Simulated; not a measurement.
According to PBE in a plane-wave PAW code, Re in the dhcp (α-La type) structure (P6_3/mmc) relaxes to a = 2.776 Å, c = 8.957 Å. Re on 2a has 12 nearest neighbours from 2.75 Å (cuboctahedral); Re on 2c has 12 nearest neighbours from 2.75 Å (anticuboctahedral).

Electronic character: metallic (no gap). Gap from PBE with spin–orbit coupling: none (metallic).

The bulk modulus is 364 GPa.

The workflow started from a Materials Project entry (that database holds measured and hypothetical structures alike). Its sites differ from those of the usual phase in this space group: another stacking or structure type. The cell was relaxed with PBE under the symmetry of its start; whether a distortion lowers the energy is not shown. The run is not spin-polarised. Axis ratios of metals converge slowly with the k-mesh, so a and c are less sure than the volume. Spin–orbit coupling is left out wherever it is not named.

Potentials: the earlier of the program's two PAW sets.
